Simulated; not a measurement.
SrHfN$_{2}$:
```cif
data_Hf3N6Sr3
_chemical_formula_sum 'Sr3 Hf3 N6'
_space_group_name_H-M_alt 'R-3m :H'
_space_group_IT_number 166
_space_group_name_Hall '-R 3 2"'
_cell_length_a 3.31997
_cell_length_b 3.31997
_cell_length_c 17.58215
_cell_angle_alpha 90.000
_cell_angle_beta 90.000
_cell_angle_gamma 120.000
loop_
_atom_site_label
_atom_site_type_symbol
_atom_site_symmetry_multiplicity
_atom_site_Wyckoff_symbol
_atom_site_fract_x
_atom_site_fract_y
_atom_site_fract_z
_atom_site_occupancy
Sr1 Sr 3 a 0.00000 0.00000 0.00000 1
Hf1 Hf 3 b 0.00000 0.00000 0.50000 1
N1 N 6 c 0.00000 0.00000 0.23313 1
```
(The calculation used a cell of 4 atoms; values per cell refer to that cell.)

Relaxed at zero pressure with the unnamed program at the PBEsol level (PAW).

Q: The volume is raised by 6 % and shape and atoms relax at that volume. What pressure results, and how do the axes share the change?

A: -8.6 GPa; a 2.0 %, b 2.0 %, c 1.9 %; the energy rises by 24 meV/atom.

Q: The gap sampled on the k-mesh is 0.17 eV before. And after?

A: 0.27 eV.

Q: Give the new structure.

A: 
Space group R-3m, hexagonal axes (No. 166); a = 3.386 Å, b = 3.386 Å, c = 17.915 Å, α = 90.00°, β = 90.00°, γ = 120.00°

```json
[
 {"atom": "Sr", "site": "3a", "symmetry": "-3m", "x": "0.0000", "y": "0.0000", "z": "0.0000"},
 {"atom": "Hf", "site": "3b", "symmetry": "-3m", "x": "0.0000", "y": "0.0000", "z": "0.5000"},
 {"atom": "N", "site": "6c", "symmetry": "3m", "x": "0.0000", "y": "0.0000", "z": "0.2322"}
]
```

The phase is kept; no other phase was compared at this pressure.

The first step of the workflow began from a Materials Project structure, measured or hypothetical; the Crystallography Open Database copy checked does not list it. Whether it is the stable phase at ambient conditions was not checked. The PBEsol relaxation kept the symmetry of its start; whether a distortion lowers the energy is not shown. No spin polarisation was allowed. Scalar-relativistic: spin–orbit coupling is off unless named, which matters more the heavier the elements.

Potentials: the later of the program's two PAW sets.
